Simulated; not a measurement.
Trial structures of Li₂S

Li₂S was placed in 6 structures, taken from a database of computed structures, borrowed from other compounds or built from prototypes, and relaxed with PBEsol and then r2SCAN+rVV10 in a PAW code, symmetry kept. Energies are static, from a final single point; gaps are the least over its mesh and special points. Computed values for non-magnetic cells; some structures come from databases, others from prototypes and may be hypothetical.

```tsv
start	ends in	volume (Å³/atom)	energy, r2SCAN+rVV10 (meV/atom)	gap, r2SCAN+rVV10 (eV)	shaken (PBEsol)
database cell Fm-3m (3 atoms)	Fm-3m	15.21	0	3.80	returns (6 atoms)
Cs2Pt type (No. 194)	P6_3/mmc	13.95	133	4.30	falls 29 meV
Te2Mo type (No. 194)	P6_3/mmc	15.45	186	3.51	returns (6 atoms)
Si2Mo type (No. 139)	I4/mmm	14.16	290	2.63	falls 259 meV
Rb2O type (No. 166)	Fm-3m	15.21	0	3.80	returns (6 atoms)
Te2Mo type (No. 164)	P6_3/mmc	15.45	186	3.51	returns (6 atoms)
```
Energies count from the lowest cell; the last column tells what a randomly displaced small cell does when relaxed without symmetry, which tests only the distortions that fit it.

Of the symmetric cells the lowest is the one started from database cell Fm-3m (3 atoms), which ends in Fm-3m (No. 225), 133 meV an atom below the next (Cs2Pt type (No. 194)). With PBEsol some shaken cells land within 15 meV an atom of the lowest symmetric one. Other structures, not tried here, could lie lower.

The start from Rb2O type (No. 166) relaxes into the same structure as database cell Fm-3m (3 atoms). The start from Te2Mo type (No. 194) relaxes into the same structure as Te2Mo type (No. 164). The falls are PBEsol's, in meV an atom on the shaken cell's own mesh; a cell that falls isn't a minimum, and its place in the table may change once it distorts.

The cells in order of energy (the first three):
- database cell Fm-3m (3 atoms): Fm-3m, 15.21 Å³ an atom. Around Li lie 4 S at 2.46 Å; around S lie 8 Li at 2.46 Å.
- Cs2Pt type (No. 194): P6_3/mmc, 13.95 Å³ an atom. Li is surrounded by 3 S at 2.32 Å and 6 Li at 2.76 Å; Li is surrounded by 6 Li at 2.76 Å and 6 S at 2.76 Å; S is surrounded by 9 Li at 2.32–2.76 Å.
- Te2Mo type (No. 164): P6_3/mmc, 15.45 Å³ an atom. Li is surrounded by 1 Li at 2.22 Å and 4 S at 2.41–2.51 Å; S is surrounded by 8 Li at 2.41–2.51 Å.

The lowest symmetric cell:
```xyz
3
Lattice="0.0000 2.8362 2.8362 2.8362 0.0000 2.8362 2.8362 2.8362 0.0000" Properties=species:S:1:pos:R:3 pbc="T T T"
Li    4.2542    4.2542    4.2542
Li    1.4181    1.4181    1.4181
S     0.0000    0.0000    0.0000
```

Wall times with 3 to 6 atoms in the input: r2SCAN+rVV10 single point (6 runs), 4.2 to 29 s each; PBEsol relaxation (12 runs), 1.7 s to 8.5 min each; r2SCAN+rVV10 relaxation (6 runs), 9.9 to 89 s each. They ran on 2 threads of various AMD EPYC, Arm Neoverse and Intel Xeon processors. Launch command: `dft run input.yaml --threads 2 --pin off --max-ram 2211MiB --backend cpu --events-out ev --progress --plain --runs-dir out`. Each time covers all that its run computed. The hosts were shared with other jobs. The program was a development build.
